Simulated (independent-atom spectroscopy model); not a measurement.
# X-ray reflectivity of V / SrTiO₃

Calculated: specular X-ray reflectivity by Parratt recursion with Névot-Croce roughness and Henke factors; no beam divergence or background; θ is the grazing angle of incidence, not 2θ. Photon energy 10000 eV; layers from the top.

```
 layer  density (g/cm³)  thickness (nm)  roughness of its top (nm)
     V             5.44            23.3                       0.62
SrTiO₃             5.12       substrate                       0.64
```

(θ (°), log₁₀ R): (0.080, -0.02), (0.110, -0.03), (0.140, -0.04), (0.170, -0.05), (0.200, -0.07), (0.230, -0.11), (0.260, -0.31), (0.290, -0.84), (0.320, -1.22), (0.350, -1.38), (0.380, -1.65), (0.410, -1.91), (0.440, -2.01), (0.470, -2.11), (0.500, -2.30), (0.530, -2.50), (0.560, -2.60), (0.590, -2.65), (0.620, -2.76), (0.650, -2.95), (0.680, -3.08), (0.710, -3.12), (0.740, -3.17), (0.770, -3.30), (0.800, -3.46), (0.830, -3.56), (0.860, -3.58), (0.890, -3.64), (0.920, -3.77), (0.950, -3.92), (0.980, -4.00), (1.010, -4.01), (1.040, -4.07), (1.070, -4.20), (1.100, -4.35), (1.130, -4.41), (1.160, -4.43), (1.190, -4.49), (1.220, -4.62), (1.250, -4.76), (1.280, -4.82), (1.310, -4.83), (1.340, -4.90), (1.370, -5.03), (1.400, -5.17), (1.430, -5.23), (1.460, -5.24), (1.490, -5.31), (1.520, -5.44), (1.550, -5.58), (1.580, -5.64), (1.610, -5.66), (1.640, -5.72), (1.670, -5.85), (1.700, -5.99), (1.730, -6.06), (1.760, -6.08), (1.790, -6.14), (1.820, -6.28), (1.850, -6.42)

The reflectivity stays below one half from 0.26° on. Away from its ends the grid shows no minima deeper than 0.02 in log₁₀ R, and log₁₀ R is -6.4 at 1.85°.
